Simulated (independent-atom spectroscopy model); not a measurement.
## X-ray reflectivity of ZrN / HfN / Pt / SiO₂

Simulated: specular X-ray reflectivity by Parratt recursion with Névot-Croce roughness and Henke factors; no beam divergence or background; θ is the grazing angle of incidence, not 2θ. Photon energy 8047.8 eV; layers from the top.

```csv
layer,density (g/cm³),thickness (nm),roughness of its top (nm)
ZrN,6.95,4.19,0.56
HfN,12.67,6.69,0.18
Pt,19.79,34.9,0.26
SiO₂,2.2,substrate,0.93
```

(θ (°), log₁₀ R): (0.070, -0.01), (0.090, -0.01), (0.110, -0.01), (0.130, -0.02), (0.150, -0.02), (0.170, -0.02), (0.190, -0.03), (0.210, -0.03), (0.230, -0.03), (0.250, -0.04), (0.270, -0.04), (0.290, -0.05), (0.310, -0.05), (0.330, -0.06), (0.350, -0.07), (0.370, -0.09), (0.390, -0.10), (0.410, -0.13), (0.430, -0.16), (0.450, -0.22), (0.470, -0.31), (0.490, -0.46), (0.510, -0.68), (0.530, -0.89), (0.550, -0.95), (0.570, -1.00), (0.590, -1.10), (0.610, -1.31), (0.630, -1.40), (0.650, -1.56), (0.670, -2.02), (0.690, -2.11), (0.710, -2.04), (0.730, -2.20), (0.750, -2.57), (0.770, -2.52), (0.790, -2.05), (0.810, -1.92), (0.830, -2.08), (0.850, -2.26), (0.870, -2.03), (0.890, -1.91), (0.910, -2.05), (0.930, -2.36), (0.950, -2.37), (0.970, -2.23), (0.990, -2.34), (1.010, -2.78), (1.030, -3.29), (1.050, -3.03)

The reflectivity stays below one half from 0.47° on. Away from its ends the grid shows 5 minima deeper than 0.02 in log₁₀ R, and log₁₀ R is -3.0 at 1.05°.
